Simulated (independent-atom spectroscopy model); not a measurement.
Simulated: angle-resolved photoelectron peak ratio of a uniform film on a substrate, with effective attenuation lengths from TPP-2M inelastic mean free paths (nominal band gaps) corrected for elastic scattering by the single-scattering albedo, Dirac-Hartree-Slater cross sections, magic-angle geometry in the dipole approximation. Angles are from the surface normal. Film V (5.43 g/cm³) on Si (2.33 g/cm³), photon energy 1253.6 eV, peaks V 2p3/2 (film) and Si 2s (substrate).

Attenuation lengths: 1.24 nm for the film peak in the film, 1.74 nm for the substrate peak in the film and 2.33 nm in the substrate.

Q: The model is R = R∞·[1 − exp(−d/(L_f cos θ))]/exp(−d/(L_s cos θ)), with L_f and L_s the lengths of the film and substrate peaks in the film, and R∞ = 4.892 the ratio of the two bulk signals. How thick is the film?

| emission angle (°) | film/substrate ratio |
| --- | --- |
| 0 | 4.24 |
| 10 | 4.31 |
| 20 | 4.57 |
| 30 | 5.04 |
| 40 | 5.88 |
| 45 | 6.52 |
| 50 | 7.40 |
| 55 | 8.65 |

A: d = 0.90 nm. At normal emission 1 − exp(−d/L_f) = 0.517 and exp(−d/L_s) = 0.597, which gives R ≈ 4.24.
